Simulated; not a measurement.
Relaxed structure of CHF3 on the (100) surface of Ge, its top face paired into buckled dimers, its bottom face closed with H, one molecule per 65.0 Å² (the molecule's atoms stand last):

```yaml
crystal:
  lattice:
    - [8.06015, 0.00000, 0.00000]
    - [0.00000, 8.06015, 0.00000]
    - [0.00000, 0.00000, 28.49788]
  atoms:
    - { symbol: Ge, position: [0.50000, 0.25000, 0.31172] }
    - { symbol: Ge, position: [0.50000, 0.75000, 0.31172] }
    - { symbol: Ge, position: [0.00000, 0.25000, 0.31172] }
    - { symbol: Ge, position: [0.00000, 0.75000, 0.31172] }
    - { symbol: Ge, position: [0.50000, 0.50000, 0.36172] }
    - { symbol: Ge, position: [0.50000, 0.00000, 0.36172] }
    - { symbol: Ge, position: [0.00000, 0.50000, 0.36172] }
    - { symbol: Ge, position: [0.00000, 0.00000, 0.36172] }
    - { symbol: Ge, position: [0.75000, 0.50000, 0.41172] }
    - { symbol: Ge, position: [0.75000, 0.00000, 0.41172] }
    - { symbol: Ge, position: [0.25000, 0.50000, 0.41172] }
    - { symbol: Ge, position: [0.25000, 0.00000, 0.41172] }
    - { symbol: Ge, position: [0.76316, 0.74997, 0.45944] }
    - { symbol: Ge, position: [0.76183, 0.25001, 0.45995] }
    - { symbol: Ge, position: [0.24412, 0.75001, 0.46381] }
    - { symbol: Ge, position: [0.24392, 0.25002, 0.46399] }
    - { symbol: Ge, position: [0.99403, 0.75007, 0.51636] }
    - { symbol: Ge, position: [0.99378, 0.24994, 0.51666] }
    - { symbol: Ge, position: [0.50546, 0.75031, 0.51249] }
    - { symbol: Ge, position: [0.50333, 0.25025, 0.51376] }
    - { symbol: Ge, position: [0.94688, 0.00002, 0.56998] }
    - { symbol: Ge, position: [0.94685, 0.49996, 0.56989] }
    - { symbol: Ge, position: [0.64773, 0.99977, 0.54222] }
    - { symbol: Ge, position: [0.64767, 0.50083, 0.54220] }
    - { symbol: H, position: [0.34861, 0.25002, 0.27885] }
    - { symbol: H, position: [0.34892, 0.74999, 0.27873] }
    - { symbol: H, position: [0.84709, 0.25001, 0.27948] }
    - { symbol: H, position: [0.84739, 0.75002, 0.27936] }
    - { symbol: H, position: [0.65133, 0.25000, 0.27885] }
    - { symbol: H, position: [0.65161, 0.74999, 0.27896] }
    - { symbol: H, position: [0.14978, 0.24999, 0.27825] }
    - { symbol: H, position: [0.15023, 0.75000, 0.27842] }
    - { symbol: F, position: [0.35071, 0.61200, 0.63175] }
    - { symbol: C, position: [0.26938, 0.74817, 0.64753] }
    - { symbol: F, position: [0.34449, 0.88389, 0.62901] }
    - { symbol: F, position: [0.28490, 0.75434, 0.69451] }
    - { symbol: H, position: [0.13801, 0.74389, 0.63695] }
```

Method: DFT PBE+D3(BJ), scalar-relativistic, plane waves, PAW. Plane waves to 420 eV, a k mesh through Γ of 3×3×1 on the computed 37-atom cell and Gaussian smearing (0.10 eV); no spin polarisation. A dipole correction removes the field between periodic images along c.

The slab and the molecular layer are also computed alone at these places.

Task: How does the adsorption energy per molecule split into interaction and deformation?

Result: E_ads = -0.233 eV: interaction of the rigid parts -0.235 eV, deformation of the slab +0.005 eV, deformation of the molecule with its lateral interactions -0.003 eV.

Task: How much charge moves across the plane at z = 17.08 Å, midway between slab and molecule?

Result: About 0.01 electrons a cell move up to the molecule; half the integral of |Δρ| is 0.10 e.

Task: How does the density difference (whole less rigid parts, positive where electrons gather), summed over the plane, run along c?

Result:
```json
{"z (Å)": "5.94", "Δρ (e/Å)": "0.000"}
{"z (Å)": "6.23", "Δρ (e/Å)": "0.000"}
{"z (Å)": "6.38", "Δρ (e/Å)": "0.000"}
{"z (Å)": "6.68", "Δρ (e/Å)": "0.000"}
{"z (Å)": "6.83", "Δρ (e/Å)": "0.000"}
{"z (Å)": "7.12", "Δρ (e/Å)": "0.000"}
{"z (Å)": "7.42", "Δρ (e/Å)": "0.000"}
{"z (Å)": "7.57", "Δρ (e/Å)": "0.000"}
{"z (Å)": "7.87", "Δρ (e/Å)": "0.000"}
{"z (Å)": "8.02", "Δρ (e/Å)": "0.000"}
{"z (Å)": "8.31", "Δρ (e/Å)": "0.000"}
{"z (Å)": "8.61", "Δρ (e/Å)": "0.000"}
{"z (Å)": "8.76", "Δρ (e/Å)": "0.000"}
{"z (Å)": "9.05", "Δρ (e/Å)": "0.000"}
{"z (Å)": "9.20", "Δρ (e/Å)": "0.000"}
{"z (Å)": "9.50", "Δρ (e/Å)": "0.000"}
{"z (Å)": "9.80", "Δρ (e/Å)": "0.000"}
{"z (Å)": "9.94", "Δρ (e/Å)": "0.000"}
{"z (Å)": "10.24", "Δρ (e/Å)": "0.000"}
{"z (Å)": "10.39", "Δρ (e/Å)": "0.000"}
{"z (Å)": "10.69", "Δρ (e/Å)": "0.000"}
{"z (Å)": "10.84", "Δρ (e/Å)": "0.000"}
{"z (Å)": "11.13", "Δρ (e/Å)": "0.000"}
{"z (Å)": "11.43", "Δρ (e/Å)": "-0.001"}
{"z (Å)": "11.58", "Δρ (e/Å)": "-0.001"}
{"z (Å)": "11.87", "Δρ (e/Å)": "-0.001"}
{"z (Å)": "12.02", "Δρ (e/Å)": "-0.001"}
{"z (Å)": "12.32", "Δρ (e/Å)": "0.000"}
{"z (Å)": "12.62", "Δρ (e/Å)": "0.001"}
{"z (Å)": "12.76", "Δρ (e/Å)": "0.002"}
{"z (Å)": "13.06", "Δρ (e/Å)": "0.004"}
{"z (Å)": "13.21", "Δρ (e/Å)": "0.004"}
{"z (Å)": "13.51", "Δρ (e/Å)": "0.003"}
{"z (Å)": "13.80", "Δρ (e/Å)": "0.000"}
{"z (Å)": "13.95", "Δρ (e/Å)": "-0.002"}
{"z (Å)": "14.25", "Δρ (e/Å)": "-0.005"}
{"z (Å)": "14.40", "Δρ (e/Å)": "-0.007"}
{"z (Å)": "14.69", "Δρ (e/Å)": "-0.007"}
{"z (Å)": "14.99", "Δρ (e/Å)": "-0.001"}
{"z (Å)": "15.14", "Δρ (e/Å)": "0.001"}
{"z (Å)": "15.44", "Δρ (e/Å)": "-0.002"}
{"z (Å)": "15.58", "Δρ (e/Å)": "-0.006"}
{"z (Å)": "15.88", "Δρ (e/Å)": "-0.015"}
{"z (Å)": "16.18", "Δρ (e/Å)": "-0.020"}
{"z (Å)": "16.33", "Δρ (e/Å)": "-0.019"}
{"z (Å)": "16.62", "Δρ (e/Å)": "-0.007"}
{"z (Å)": "16.77", "Δρ (e/Å)": "0.003"}
{"z (Å)": "17.07", "Δρ (e/Å)": "0.023"}
{"z (Å)": "17.37", "Δρ (e/Å)": "0.032"}
{"z (Å)": "17.51", "Δρ (e/Å)": "0.029"}
{"z (Å)": "17.81", "Δρ (e/Å)": "0.018"}
{"z (Å)": "17.96", "Δρ (e/Å)": "0.015"}
{"z (Å)": "18.26", "Δρ (e/Å)": "-0.002"}
{"z (Å)": "18.40", "Δρ (e/Å)": "-0.007"}
{"z (Å)": "18.70", "Δρ (e/Å)": "-0.008"}
{"z (Å)": "19.00", "Δρ (e/Å)": "-0.004"}
{"z (Å)": "19.15", "Δρ (e/Å)": "-0.002"}
{"z (Å)": "19.44", "Δρ (e/Å)": "-0.003"}
{"z (Å)": "19.59", "Δρ (e/Å)": "-0.003"}
{"z (Å)": "19.89", "Δρ (e/Å)": "-0.001"}
{"z (Å)": "20.19", "Δρ (e/Å)": "-0.003"}
{"z (Å)": "20.33", "Δρ (e/Å)": "-0.002"}
{"z (Å)": "20.63", "Δρ (e/Å)": "-0.001"}
{"z (Å)": "20.78", "Δρ (e/Å)": "-0.001"}
{"z (Å)": "21.08", "Δρ (e/Å)": "0.000"}
{"z (Å)": "21.37", "Δρ (e/Å)": "0.000"}
{"z (Å)": "21.52", "Δρ (e/Å)": "0.000"}
{"z (Å)": "21.82", "Δρ (e/Å)": "0.000"}
{"z (Å)": "21.97", "Δρ (e/Å)": "0.000"}
{"z (Å)": "22.26", "Δρ (e/Å)": "0.000"}
```

Wall-clock times, where recorded: PBE+D3(BJ) cell relaxation (2 atoms), 4.9 s on 4 threads; PBE+D3(BJ) single point (3 runs, 5 to 37 atoms), 3.5 to 62 s each on 8 threads; PBE+D3(BJ) relaxation (4 runs, 5 to 37 atoms), 15 s to 38 min each on 4 to 8 threads. They ran on various Arm Neoverse and Intel Xeon processors. Launch command of the longest: `dft run input.yaml --threads 8 --pin off --max-ram 20480MiB --backend cpu --events-out ev --progress --plain --runs-dir out`. The times give a sense of scale, and aren't a controlled comparison. The hosts were shared with other jobs. The program was a development build.
